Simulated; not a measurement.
AlN (rock salt, Fm-3m), DFT-PBE with PAW potentials: ε∞ = 5.19, cell volume 16.86 Å³. Infrared-active transverse modes:

```json
[
 {"ω_TO (cm⁻¹)": "439.7", "oscillator strength S_xx (e²/amu)": "0.9711"}
]
```

### Question
Compute the static dielectric constant.

### Answer
Each mode adds (4.921e7/V) S/ω²: 14.66. So ε0 = 19.8.

### Question
What LO frequency does the Lyddane–Sachs–Teller relation give?

### Answer
ω_LO = ω_TO √(ε0/ε∞) = 860 cm⁻¹.

This is a known high-pressure phase of the composition, computed here at zero pressure and temperature. The cell was relaxed with PBE under the symmetry of its start; phonons on a q-mesh show no instability. The volume moved by -32 % from the start of the relaxation.

Potentials: the later of the program's two PAW sets.
